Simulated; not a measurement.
Input file for the program:

Input:
```yaml
crystal:
  lattice:
    - [3.3264658677, 0.0, 0.0]
    - [-1.6632329339, 2.8808039463, 0.0]
    - [0.0, 0.0, 12.3163557163]
  atoms:
    - { symbol: Ta, position: [0.0, 0.0, 0.75] }
    - { symbol: Ta, position: [0.0, 0.0, 0.25] }
    - { symbol: S, position: [0.3333333333, 0.6666666667, 0.1240545529] }
    - { symbol: S, position: [0.6666666667, 0.3333333333, 0.8759454471] }
    - { symbol: S, position: [0.6666666667, 0.3333333333, 0.6240545529] }
    - { symbol: S, position: [0.3333333333, 0.6666666667, 0.3759454471] }
kpoints:
  mp_grid: { grid: [25, 25, 6] }
hamiltonian:
  xc: r2scan
  dispersion: d4
  pseudopotentials: { kind: paw }
scf:
  occupations: { method: fermi_dirac, width: 0.1 }
elastic: { mode: relaxed_ion, stencil: two_point, amplitude: 0.005, f_tol: 0.0005 }
```

Output (shortened):

```
Pseudopotential: Ta, paw, valence charge 13
Pseudopotential: S, paw, valence charge 6
Functional definition: r2SCAN
Crystal: 6 atoms, lattice volume = 118.026 Å³
Basis set: ecut = 500 eV, 2949 PW (Γ), exchange–correlation on 100×100×384 points (64 copies of the dense FFT grid, shifted against one another)
Bands: 31, of which v1, the nominal top of the filled ones, is band 25 counted from 1 (24 counted from 0)
Symmetry: 24 space group operations
Space group: P63/mmc (ITA 194), of the structure as read, at distance tolerance 4.9e-5 Å
k-points: 260 of 3750
SCF 1 converged in 11 iterations: F = -23519.821566 eV  dr2 = 5.73e-14
relax step   1: F+E_penalty+E_count = -23519.82156590 eV  Δ(F+E_penalty+E_count) = +0.000e0 eV  max|allowed force component| = 2.090e-3 eV/Å  Δτ_max = 0.0000 Å  (11 SCF iters, accepted)
Crystal: 6 atoms, lattice volume = 118.026 Å³
SCF 2 converged in 9 iterations: F = -23519.821566 eV  dr2 = 6.84e-14
relax step   2: F+E_penalty+E_count = -23519.82156592 eV  Δ(F+E_penalty+E_count) = -2.562e-8 eV  max|allowed force component| = 2.030e-3 eV/Å  Δτ_max = 0.0002 Å  (9 SCF iters, accepted)
Crystal: 6 atoms, lattice volume = 118.026 Å³
SCF 3 converged in 7 iterations: F = -23519.821566 eV  dr2 = 3.06e-14
relax step   3: F+E_penalty+E_count = -23519.82156635 eV  Δ(F+E_penalty+E_count) = -4.302e-7 eV  max|allowed force component| = 2.659e-7 eV/Å  Δτ_max = 0.0001 Å  (7 SCF iters, accepted)
Crystal: 6 atoms, lattice volume = 118.026 Å³
SCF 4 converged in 10 iterations: F = -23519.821566 eV  dr2 = 8.03e-16
Crystal: 6 atoms, lattice volume = 118.026 Å³
SCF 5 converged in 2 iterations: F = -23519.821566 eV  dr2 = 2.12e-16
Crystal: 6 atoms, lattice volume = 117.436 Å³
Basis set: ecut = 500 eV, 2945 PW (Γ), exchange–correlation on 100×100×384 points (64 copies of the dense FFT grid, shifted against one another)
Symmetry: 8 space group operations
k-points: 676 of 3750
SCF 6 converged in 11 iterations: F = -23519.818749 eV  dr2 = 2.48e-14
relax step   1: F+E_penalty+E_count = -23519.81874855 eV  Δ(F+E_penalty+E_count) = +0.000e0 eV  max|allowed force component| = 4.785e-2 eV/Å  Δτ_max = 0.0000 Å  (11 SCF iters, accepted)
Crystal: 6 atoms, lattice volume = 117.436 Å³
SCF 7 converged in 10 iterations: F = -23519.819029 eV  dr2 = 6.67e-14
relax step   2: F+E_penalty+E_count = -23519.81902892 eV  Δ(F+E_penalty+E_count) = -2.804e-4 eV  max|allowed force component| = 1.389e-2 eV/Å  Δτ_max = 0.0064 Å  (10 SCF iters, accepted)
Crystal: 6 atoms, lattice volume = 117.436 Å³
SCF 8 converged in 10 iterations: F = -23519.819040 eV  dr2 = 2.29e-15
relax step   3: F+E_penalty+E_count = -23519.81904041 eV  Δ(F+E_penalty+E_count) = -1.149e-5 eV  max|allowed force component| = 6.611e-3 eV/Å  Δτ_max = 0.0026 Å  (10 SCF iters, accepted)
Crystal: 6 atoms, lattice volume = 117.436 Å³
SCF 9 converged in 9 iterations: F = -23519.819044 eV  dr2 = 2.62e-14
relax step   4: F+E_penalty+E_count = -23519.81904402 eV  Δ(F+E_penalty+E_count) = -3.615e-6 eV  max|allowed force component| = 7.326e-5 eV/Å  Δτ_max = 0.0009 Å  (9 SCF iters, accepted)
Crystal: 6 atoms, lattice volume = 117.436 Å³
SCF 10 converged in 2 iterations: F = -23519.819044 eV  dr2 = 7.05e-15
Crystal: 6 atoms, lattice volume = 118.616 Å³
Basis set: ecut = 500 eV, 2973 PW (Γ), exchange–correlation on 100×100×384 points (64 copies of the dense FFT grid, shifted against one another)
SCF 11 converged in 11 iterations: F = -23519.819982 eV  dr2 = 4.10e-14
relax step   1: F+E_penalty+E_count = -23519.81998194 eV  Δ(F+E_penalty+E_count) = +0.000e0 eV  max|allowed force component| = 4.665e-2 eV/Å  Δτ_max = 0.0000 Å  (11 SCF iters, accepted)
Crystal: 6 atoms, lattice volume = 118.616 Å³
SCF 12 converged in 10 iterations: F = -23519.820265 eV  dr2 = 6.71e-14
relax step   2: F+E_penalty+E_count = -23519.82026508 eV  Δ(F+E_penalty+E_count) = -2.831e-4 eV  max|allowed force component| = 1.695e-3 eV/Å  Δτ_max = 0.0062 Å  (10 SCF iters, accepted)
Crystal: 6 atoms, lattice volume = 118.616 Å³
SCF 13 converged in 8 iterations: F = -23519.820266 eV  dr2 = 7.54e-14
relax step   3: F+E_penalty+E_count = -23519.82026565 eV  Δ(F+E_penalty+E_count) = -5.792e-7 eV  max|allowed force component| = 5.480e-6 eV/Å  Δτ_max = 0.0007 Å  (8 SCF iters, accepted)
Crystal: 6 atoms, lattice volume = 118.616 Å³
SCF 14 converged in 2 iterations: F = -23519.820266 eV  dr2 = 2.83e-14
Crystal: 6 atoms, lattice volume = 117.436 Å³
Basis set: ecut = 500 eV, 2937 PW (Γ), exchange–correlation on 100×100×384 points (64 copies of the dense FFT grid, shifted against one another)
SCF 15 converged in 11 iterations: F = -23519.819221 eV  dr2 = 1.94e-14
relax step   1: F+E_penalty+E_count = -23519.81922079 eV  Δ(F+E_penalty+E_count) = +0.000e0 eV  max|allowed force component| = 1.402e-1 eV/Å  Δτ_max = 0.0000 Å  (11 SCF iters, accepted)
Crystal: 6 atoms, lattice volume = 117.436 Å³
SCF 16 converged in 10 iterations: F = -23519.821247 eV  dr2 = 1.17e-14
relax step   2: F+E_penalty+E_count = -23519.82124661 eV  Δ(F+E_penalty+E_count) = -2.026e-3 eV  max|allowed force component| = 1.484e-3 eV/Å  Δτ_max = 0.0073 Å  (10 SCF iters, accepted)
Crystal: 6 atoms, lattice volume = 117.436 Å³
SCF 17 converged in 7 iterations: F = -23519.821247 eV  dr2 = 1.51e-14
relax step   3: F+E_penalty+E_count = -23519.82124684 eV  Δ(F+E_penalty+E_count) = -2.291e-7 eV  max|allowed force component| = 1.110e-5 eV/Å  Δτ_max = 0.0001 Å  (7 SCF iters, accepted)
Crystal: 6 atoms, lattice volume = 117.436 Å³
SCF 18 converged in 2 iterations: F = -23519.821247 eV  dr2 = 2.61e-15
Crystal: 6 atoms, lattice volume = 118.616 Å³
SCF 19 converged in 11 iterations: F = -23519.819191 eV  dr2 = 1.49e-14
relax step   1: F+E_penalty+E_count = -23519.81919078 eV  Δ(F+E_penalty+E_count) = +0.000e0 eV  max|allowed force component| = 1.381e-1 eV/Å  Δτ_max = 0.0000 Å  (11 SCF iters, accepted)
Crystal: 6 atoms, lattice volume = 118.616 Å³
SCF 20 converged in 10 iterations: F = -23519.821208 eV  dr2 = 1.26e-14
relax step   2: F+E_penalty+E_count = -23519.82120845 eV  Δ(F+E_penalty+E_count) = -2.018e-3 eV  max|allowed force component| = 1.898e-3 eV/Å  Δτ_max = 0.0072 Å  (10 SCF iters, accepted)
Crystal: 6 atoms, lattice volume = 118.616 Å³
SCF 21 converged in 7 iterations: F = -23519.821209 eV  dr2 = 2.59e-14
relax step   3: F+E_penalty+E_count = -23519.82120882 eV  Δ(F+E_penalty+E_count) = -3.773e-7 eV  max|allowed force component| = 1.471e-5 eV/Å  Δτ_max = 0.0001 Å  (7 SCF iters, accepted)
Crystal: 6 atoms, lattice volume = 118.616 Å³
SCF 22 converged in 2 iterations: F = -23519.821209 eV  dr2 = 4.55e-15
Crystal: 6 atoms, lattice volume = 118.026 Å³
Basis set: ecut = 500 eV, 2961 PW (Γ), exchange–correlation on 100×100×384 points (64 copies of the dense FFT grid, shifted against one another)
Symmetry: 4 space group operations
k-points: 988 of 3750
SCF 23 converged in 10 iterations: F = -23519.820838 eV  dr2 = 5.54e-14
relax step   1: F+E_penalty+E_count = -23519.82083817 eV  Δ(F+E_penalty+E_count) = +0.000e0 eV  max|allowed force component| = 4.399e-2 eV/Å  Δτ_max = 0.0000 Å  (10 SCF iters, accepted)
Crystal: 6 atoms, lattice volume = 118.026 Å³
SCF 24 converged in 8 iterations: F = -23519.821243 eV  dr2 = 9.92e-14
relax step   2: F+E_penalty+E_count = -23519.82124290 eV  Δ(F+E_penalty+E_count) = -4.047e-4 eV  max|allowed force component| = 2.617e-2 eV/Å  Δτ_max = 0.0030 Å  (8 SCF iters, accepted)
Crystal: 6 atoms, lattice volume = 118.026 Å³
SCF 25 converged in 9 iterations: F = -23519.821466 eV  dr2 = 1.39e-14
relax step   3: F+E_penalty+E_count = -23519.82146585 eV  Δ(F+E_penalty+E_count) = -2.229e-4 eV  max|allowed force component| = 7.505e-4 eV/Å  Δτ_max = 0.0043 Å  (9 SCF iters, accepted)
Crystal: 6 atoms, lattice volume = 118.026 Å³
SCF 26 converged in 9 iterations: F = -23519.821466 eV  dr2 = 1.74e-14
relax step   4: F+E_penalty+E_count = -23519.82146562 eV  Δ(F+E_penalty+E_count) = +2.330e-7 eV  max|allowed force component| = 4.917e-4 eV/Å  Δτ_max = 0.0008 Å  (9 SCF iters, accepted)
Crystal: 6 atoms, lattice volume = 118.026 Å³
SCF 27 converged in 2 iterations: F = -23519.821466 eV  dr2 = 3.68e-15
Crystal: 6 atoms, lattice volume = 118.026 Å³
SCF 28 converged in 10 iterations: F = -23519.820838 eV  dr2 = 5.50e-14
relax step   1: F+E_penalty+E_count = -23519.82083817 eV  Δ(F+E_penalty+E_count) = +0.000e0 eV  max|allowed force component| = 4.399e-2 eV/Å  Δτ_max = 0.0000 Å  (10 SCF iters, accepted)
Crystal: 6 atoms, lattice volume = 118.026 Å³
SCF 29 converged in 11 iterations: F = -23519.821332 eV  dr2 = 2.36e-14
relax step   2: F+E_penalty+E_count = -23519.82133221 eV  Δ(F+E_penalty+E_count) = -4.940e-4 eV  max|allowed force component| = 2.100e-2 eV/Å  Δτ_max = 0.0174 Å  (11 SCF iters, accepted)
Crystal: 6 atoms, lattice volume = 118.026 Å³
SCF 30 converged in 11 iterations: F = -23519.821460 eV  dr2 = 1.55e-14
relax step   3: F+E_penalty+E_count = -23519.82146009 eV  Δ(F+E_penalty+E_count) = -1.279e-4 eV  max|allowed force component| = 3.735e-3 eV/Å  Δτ_max = 0.0078 Å  (11 SCF iters, accepted)
Crystal: 6 atoms, lattice volume = 118.026 Å³
SCF 31 converged in 10 iterations: F = -23519.821465 eV  dr2 = 1.74e-14
relax step   4: F+E_penalty+E_count = -23519.82146453 eV  Δ(F+E_penalty+E_count) = -4.440e-6 eV  max|allowed force component| = 2.706e-3 eV/Å  Δτ_max = 0.0044 Å  (10 SCF iters, accepted)
Crystal: 6 atoms, lattice volume = 118.026 Å³
SCF 32 converged in 9 iterations: F = -23519.821466 eV  dr2 = 3.57e-14
relax step   5: F+E_penalty+E_count = -23519.82146598 eV  Δ(F+E_penalty+E_count) = -1.452e-6 eV  max|allowed force component| = 1.005e-4 eV/Å  Δτ_max = 0.0013 Å  (9 SCF iters, accepted)
Crystal: 6 atoms, lattice volume = 118.026 Å³
SCF 33 converged in 2 iterations: F = -23519.821466 eV  dr2 = 9.17e-15
SCF converged after 2 iterations
Stability not checked: this state was not tested for a lower state beside it, because too few of the mixer's solves of this state at the end of the SCF gave a …
Free energy (F): -23519.821566 eV
Harris-Foulkes:  -23519.821566 eV  (|F-HF|=3.64e-12)
Internal energy: -23519.689640 eV  (E = F + TS)
E sigma→0 (E₀):  -23519.755603 eV
Entropy (-TS):   -0.131926 eV (-21.988 meV/atom)
Fermi energy:    9.327603 eV
--- Per-component energies (eV) ---
  E_band       = -432.600619
  E_kinetic    = 1162.711156
  E_local      = -2969.155049  (includes V_loc(G=0)·N_el)
  E_nonlocal   = 141.935432
  E_hartree    = 1138.468405
  E_xc         = -777.194887
  E_vxc        = -823.320315  (∫ρ·V_xc dr)
  E_paw        = -19283.899408  (= ΣΔE_a)
  E_vpaw       = -261.469666  (= ΣTr[D̂ρ^β])
  E_aug_tail   = 0.000173  (compensation charges beyond the density's cutoff)
  E_vtau       = 39.760843  (kinetic-family band-sum trace: ∫τ·v_τ [+ j·A + Jᵃ·Aᵃ] dr)
  E_ewald      = -2929.905761
  E_disp       = -0.698072  (pairwise vdW)
  E_core_change = -1.951628  (= ΣΔE_core)
  E_smearing   = -0.131926  (= −TS)
  E_closure    = 0.000000  (closes the sum)
  Σ components = -23519.821566   (vs F -23519.821566, Δ=0.00e0)
--- Forces (eV/Å), atoms counted from 1 ---
  atom   1  Ta     0.00000000     0.00000000     0.00000000
  atom   2  Ta     0.00000000     0.00000000     0.00000000
  atom   3  S      0.00000000     0.00000000     0.00000026
  atom   4  S      0.00000000     0.00000000    -0.00000026
  atom   5  S      0.00000000     0.00000000     0.00000026
  atom   6  S      0.00000000     0.00000000    -0.00000026
  max |Σ_I F_I| component: 9.25e-18 eV/Å
--- Stress (GPa, compression-positive) ---
        0.160599       0.000000       0.000000
        0.000000       0.160599       0.000000
        0.000000       0.000000      -0.007906
  P = ⅓ Tr σ = 0.1044 GPa (1.044 kbar)
--- Band table (eV; the first three rows and the last of 260) ---
  k-point 0: bands = ["-60.6336", "-60.6336", "-26.5031", "-26.5031", "-26.3739", "-26.3739", "-26.3739", "-26.3739", "-5.6802", "-5.4621", "-4.1179", "-3.7128", "2.8514", "3.9410", "6.5602", "6.5602", "6.5921", "6.5921", "6.6207", "7.7119", "7.7119", …
  k-point 1: bands = ["-60.6336", "-60.6336", "-26.5031", "-26.5031", "-26.3739", "-26.3739", "-26.3739", "-26.3739", "-5.6680", "-5.4801", "-4.0881", "-3.7383", "2.9084", "3.8391", "6.5622", "6.5622", "6.5899", "6.5899", "6.7646", "7.7140", "7.7140", …
  k-point 2: bands = ["-60.6336", "-60.6336", "-26.5031", "-26.5031", "-26.3739", "-26.3739", "-26.3739", "-26.3739", "-5.6334", "-5.5259", "-4.0096", "-3.8087", "3.0712", "3.5955", "6.5680", "6.5680", "6.5839", "6.5839", "7.1337", "7.7197", "7.7197", …
  k-point 259: bands = ["-60.6163", "-60.6163", "-26.6205", "-26.6205", "-26.5724", "-26.5724", "-26.4305", "-26.4305", "-3.5444", "-3.5444", "-3.3008", "-3.3008", "3.9456", "3.9456", "4.2547", "4.2547", "5.0839", "5.0839", "5.5299", "5.5299", "6.2916", …
--- Elastic constants: 3 strain directions × 2 members + reference (group order 24) ---
  dense FFT box of the reference and of every strained cell: 25×25×96
  strains applied: 11, 33, 23; error gains …
  pairwise dispersion correction: d4 (s6 = 1.0, s8 = 0.6018749, s9 = 1.0, a1 = 0.51559235, a2_bohr = 5.77342911), with the weights of each atom's references …
  reference relaxed by the batch: 3 steps …
  largest displacement 1.1e-4 Å; the constants are those of the deck's cell at these positions:
  atoms:
    - { symbol: Ta, position: [0.0, 0.0, 0.75] }
    - { symbol: Ta, position: [0.0, 0.0, 0.25] }
    - { symbol: S, position: [0.33333333333333337, 0.6666666666666666, 0.12406340789443195] }
    - { symbol: S, position: [0.6666666666666666, 0.3333333333333333, 0.8759365921055681] }
    - { symbol: S, position: [0.6666666666666666, 0.3333333333333333, 0.6240634078944319] }
    - { symbol: S, position: [0.33333333333333337, 0.6666666666666666, 0.3759365921055681] }
  C = ∂σ_k/∂η_j (tension-positive GPa; Voigt order 11 22 33 23 13 12):
       207.654     69.015      5.246      0.000      0.000      0.000
        69.015    207.654      5.246      0.000      0.000      0.000
         5.068      5.068     36.823      0.000      0.000      0.000
         0.000      0.000      0.000     10.949      0.000      0.000
         0.000      0.000      0.000      0.000     10.949      0.000
         0.000      0.000      0.000      0.000      0.000     69.319
  reference stress σ⁰ (GPa):     -0.161     -0.161      0.008      0.000      0.000      0.000
  moduli (Voigt/Reuss/Hill, GPa): K = 67.87/30.74/49.30   G = 43.10/19.86/31.48   E = 77.87   ν = 0.237
  mechanically stable: yes (min eigenvalue of sym C = 10.95 GPa)
  strain η (Voigt 11):  stress-route row diagonal C_11 = 207.65 GPa, energy-path curvature d²(F+E_count+ΔE)/dδ²/Ω₀ = 207.64 GPa
         δ    σ_11 (GPa)             F (eV)   n_scf  n_hpsi   n_pw
    -5.000e-3      -1.2151      -23519.8190440       2  197155   3030   relax 4 steps, max|allowed force component| 7.33e-5 eV/Å
     5.000e-3       0.8614      -23519.8202657       2  198631   3058   relax 3 steps, max|allowed force component| 5.48e-6 eV/Å
  strain η (Voigt 33):  stress-route row diagonal C_33 = 36.82 GPa, energy-path curvature d²(F+E_count+ΔE)/dδ²/Ω₀ = 36.80 GPa
         δ    σ_33 (GPa)             F (eV)   n_scf  n_hpsi   n_pw
    -5.000e-3      -0.1846      -23519.8212468       2   75011   3030   relax 3 steps, max|allowed force component| 1.11e-5 eV/Å
     5.000e-3       0.1836      -23519.8212088       2   75226   3062   relax 3 steps, max|allowed force component| 1.47e-5 eV/Å
  strain η (Voigt 23):  stress-route row diagonal C_44 = 10.95 GPa, energy-path curvature d²(F+E_count+ΔE)/dδ²/Ω₀ = 11.02 GPa
         δ    σ_23 (GPa)             F (eV)   n_scf  n_hpsi   n_pw
    -5.000e-3      -0.0547      -23519.8214656       2  288671   3046   relax 4 steps, max|allowed force component| 4.92e-4 eV/Å
     5.000e-3       0.0548      -23519.8214660       2  289377   3046   relax 5 steps, max|allowed force component| 1.00e-4 eV/Å
```

Cost: about 100 core-minutes (a rough figure) on shared cores.

Space group P6_3/mmc. The workflow started from a Materials Project entry (that database holds measured and hypothetical structures alike); the Crystallography Open Database files this formula in space group No. 194, but the cells were not matched. It is not the phase usual at ambient conditions (space group No. 164). The cell was relaxed with r²SCAN+D4 under the symmetry of its start; its stability against distortions is not shown here. The run is not spin-polarised. As this level gives no gap, shear constants depend on the k-mesh and smearing (Fermi–Dirac, 0.1 eV here). Spin–orbit coupling is left out wherever it is not named.

Potentials: the later of the program's two PAW sets.

The program is a plane-wave DFT code.
